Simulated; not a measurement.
ZrSiO4:
Space group I4₁/amd, origin choice 1 (No. 141); a = 6.6159 Å, b = 6.6159 Å, c = 5.9771 Å, α = 90.00°, β = 90.00°, γ = 90.00°

| atom | site | symmetry | x | y | z |
|---|---|---|---|---|---|
| Zr | 4a | -4m2 | 0.0000 | 0.0000 | 0.0000 |
| Si | 4b | -4m2 | 0.0000 | 0.0000 | 0.5000 |
| O | 16h | .m. | 0.3156 | 0.0000 | 0.0690 |
(The calculation used a cell of 12 atoms; values per cell refer to that cell.)

Relaxed with PBEsol.

Task: Decompose the optical modes at the zone centre into irreducible representations, and say which are infrared and Raman allowed.

Result: Point group 4/mmm: Γ_opt = 2A1g + A1u + A2g + 3A2u + 4B1g + B1u + B2g + 2B2u + 5Eg + 4Eu. Infrared: A2u, Eu. Raman: A1g, B1g, B2g, Eg.

Task: Assign frequencies (DFPT, the unnamed program at the PBEsol level (PAW); without the LO–TO term).

Result: B1u 129, Eg 192, B1g 212, Eg 217, A2g 238, B2g 249, Eu 269, A2u 327, Eg 345, Eu 364, B1g 380, A1u 384, Eu 410, A1g 420, Eg 520, B2u 548, A2u 580, B1g 610, Eu 849, Eg 904, B2u 918, A1g 946, A2u 959, B1g 994 cm⁻¹.

Subscripts of B labels follow the axes of the standard setting.

Space group I4_1/amd. The PBEsol relaxation kept the symmetry of its start. The run is not spin-polarised.

Potentials: the later of the program's two PAW sets.
